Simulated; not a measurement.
TiPbO$_{3}$:
```yaml
crystal:
  lattice:
    - [3.92280, 0.00000, 0.00000]
    - [0.00000, 3.92280, 0.00000]
    - [0.00000, 0.00000, 3.92280]
  atoms:
    - { symbol: Ti, position: [0.50000, 0.50000, 0.50000] }
    - { symbol: Pb, position: [0.00000, 0.00000, 0.00000] }
    - { symbol: O, position: [0.50000, 0.00000, 0.50000] }
    - { symbol: O, position: [0.00000, 0.50000, 0.50000] }
    - { symbol: O, position: [0.50000, 0.50000, 0.00000] }
```

Relaxed with HSE06.

Give the Bader charges and basin volumes of the independent atoms, plane-wave PAW HSE06.



| atom | Bader charge (e) | Bader volume (Å³) |
|---|---|---|
| Ti1 | +2.43 | 6.6 |
| Pb2 | +1.49 | 18.2 |
| O3 | -1.30 | 11.9 |

Space group Pm-3m (cubic perovskite). This is a known high-temperature phase of the composition, computed here at zero pressure and temperature. Symmetry was held in the HSE06 relaxation; its stability against distortions is not shown here. The run is not spin-polarised. Spin–orbit coupling is left out wherever it is not named.

Potentials: the earlier of the program's two PAW sets.
